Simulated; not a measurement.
## Troubleshooting: CaMgAlC₂O₆

We look at CaMgAlC₂O₆: a small cell with a point defect and displaced atoms (not relaxed), with 11 atoms per cell.

Method: DFT, PBE, PAW, plane waves, scalar-relativistic (development build ahead of 0.2.0).

```yaml
crystal:
  lattice:
    - [2.525259, 4.3077, 0.02557]
    - [-2.496374, 4.291024, -0.017038]
    - [-2.458719, 1.430246, 5.462449]
  atoms:
    - { symbol: Ca, position: [0.977393, 0.001319, 0.9906] }
    - { symbol: Mg, position: [0.485438, 0.971849, 0.514665] }
    - { symbol: C, position: [0.224407, 0.526719, 0.734296] }
    - { symbol: C, position: [0.75554, 0.491969, 0.26372] }
    - { symbol: O, position: [0.492139, 0.221633, 0.731174] }
    - { symbol: O, position: [0.286413, 0.750566, 0.754303] }
    - { symbol: O, position: [0.966408, 0.512474, 0.738565] }
    - { symbol: O, position: [0.48134, 0.805006, 0.273994] }
    - { symbol: O, position: [0.741715, 0.242888, 0.270312] }
    - { symbol: O, position: [0.045451, 0.434709, 0.273666] }
    - { symbol: Al, position: [0.676847, 0.654151, 0.952709] }
hamiltonian:
  xc: pbe
  pseudopotentials: { kind: paw }
basis:
  ecutwfc: 420
kpoints:
  mp_grid: { grid: [3, 4, 3] }
scf:
  occupations: { method: fermi_dirac, width: 0.1 }
  lower_state_search: "off"
  algorithm: density_mixing
  max_iter: 100
  mixing: { algorithm: anderson, ndim: 1, beta: 0.7, preconditioner: kerker }
output:
  forces: true
  stress: true
```

The starting density is a sum of atomic densities corrected by a trained network, so it is already close to self-consistency.

The run was started with:
```sh
dft run input.yaml --threads 2 --pin off --max-ram 5120MiB --backend cpu --events-out ev --progress --plain --runs-dir out
```

Wall time and machine: 43 s on 2 threads of Arm Neoverse V2, with other jobs on the host, peak memory 0.36 GiB.

```
SCF iter   1: F=—  HF=-8181.021459 eV  |F-HF|=—  |Δ(HF+E_count)|=         —  Δρ=1.86e-2  dr2=5.00e-1  ethr=1.77e-3  ⟨swp⟩=9.0  Hψ=4396  notcnv=0  defer=11
SCF iter   2: F=—  HF=-8180.945234 eV  |F-HF|=—  |Δ(HF+E_count)|=   7.62e-2  Δρ=7.45e-3  dr2=8.18e-2  ethr=7.47e-4  ⟨swp⟩=2.0  Hψ=1531  notcnv=0  defer=36
SCF iter   3: F=—  HF=-8180.935937 eV  |F-HF|=—  |Δ(HF+E_count)|=   9.30e-3  Δρ=4.34e-3  dr2=3.65e-2  ethr=1.22e-4  ⟨swp⟩=2.1  Hψ=1305  notcnv=0  defer=36
SCF iter   4: F=—  HF=-8180.932405 eV  |F-HF|=—  |Δ(HF+E_count)|=   3.53e-3  Δρ=3.16e-3  dr2=2.50e-2  ethr=5.44e-5  ⟨swp⟩=2.0  Hψ=1199  notcnv=0  defer=36
SCF iter   5: F=—  HF=-8180.931064 eV  |F-HF|=—  |Δ(HF+E_count)|=   1.34e-3  Δρ=3.17e-3  dr2=1.53e-2  ethr=3.73e-5  ⟨swp⟩=2.0  Hψ=1182  notcnv=0  defer=36
SCF iter   6: F=—  HF=-8180.930683 eV  |F-HF|=—  |Δ(HF+E_count)|=   3.81e-4  Δρ=2.87e-3  dr2=1.73e-2  ethr=2.29e-5  ⟨swp⟩=2.0  Hψ=1204  notcnv=0  defer=36
SCF iter   7: F=—  HF=-8180.930442 eV  |F-HF|=—  |Δ(HF+E_count)|=   2.41e-4  Δρ=3.14e-3  dr2=1.40e-2  ethr=2.29e-5  ⟨swp⟩=2.0  Hψ=1193  notcnv=0  defer=36
[... 86 iterations left out ...]
SCF iter  94: F=—  HF=-8180.987620 eV  |F-HF|=—  |Δ(HF+E_count)|=   8.88e-3  Δρ=1.87e-2  dr2=5.35e-1  ethr=2.09e-5  ⟨swp⟩=3.0  Hψ=1999  notcnv=0  defer=33
SCF iter  95: F=—  HF=-8180.978818 eV  |F-HF|=—  |Δ(HF+E_count)|=   8.80e-3  Δρ=1.87e-2  dr2=5.36e-1  ethr=2.09e-5  ⟨swp⟩=3.1  Hψ=2030  notcnv=0  defer=33
SCF iter  96: F=—  HF=-8180.987712 eV  |F-HF|=—  |Δ(HF+E_count)|=   8.89e-3  Δρ=1.87e-2  dr2=5.36e-1  ethr=2.09e-5  ⟨swp⟩=3.0  Hψ=1999  notcnv=0  defer=33
SCF iter  97: F=—  HF=-8180.978886 eV  |F-HF|=—  |Δ(HF+E_count)|=   8.83e-3  Δρ=1.87e-2  dr2=5.36e-1  ethr=2.09e-5  ⟨swp⟩=3.1  Hψ=2030  notcnv=0  defer=33
SCF iter  98: F=—  HF=-8180.987790 eV  |F-HF|=—  |Δ(HF+E_count)|=   8.90e-3  Δρ=1.87e-2  dr2=5.36e-1  ethr=2.09e-5  ⟨swp⟩=1.0  Hψ=2930  notcnv=0
SCF iter  99: F=—  HF=-8180.978945 eV  |F-HF|=—  |Δ(HF+E_count)|=   8.84e-3  Δρ=1.87e-2  dr2=5.38e-1  ethr=2.09e-5  ⟨swp⟩=1.0  Hψ=2961  notcnv=0
SCF iter 100: F=—  HF=-8180.987982 eV  |F-HF|=—  |Δ(HF+E_count)|=   9.04e-3  Δρ=1.87e-2  dr2=5.38e-1  ethr=2.09e-5  ⟨swp⟩=1.0  Hψ=2930  notcnv=0
did not converge after 100 iterations: dr2 = 5.38e-1 (threshold 1.00e-7), under the density mixer `anderson` [...]
```

Problem. What is going wrong, and which changes make it converge?

Solution. The run falls into a cycle of 2 steps and the residual stays around 5e-01 eV: the energy estimate swings by 0.0091 eV, as each step overshoots and the next one undoes it. The setting at fault is “linear mixing, β 0.7, Kerker”: with the default settings (MSR1 mixing, preconditioner LDOS) the same cell converges in 11 iterations, with no gap on the k-mesh. Simple mixing is stable only while β stays under 2 divided by the largest eigenvalue of the (preconditioned) dielectric matrix; here it overshoots. Changes that cure it: mixing history raised to 8 (12 iterations); a switch to direct minimisation allowed after 20 iterations, with a limit of 100 (24 iterations). Makes the iteration stable but too slow for the limit: β lowered to 0.175 (not converged after 100 iterations). No help: preconditioner removed (cycles, last residual 9e+03 eV).
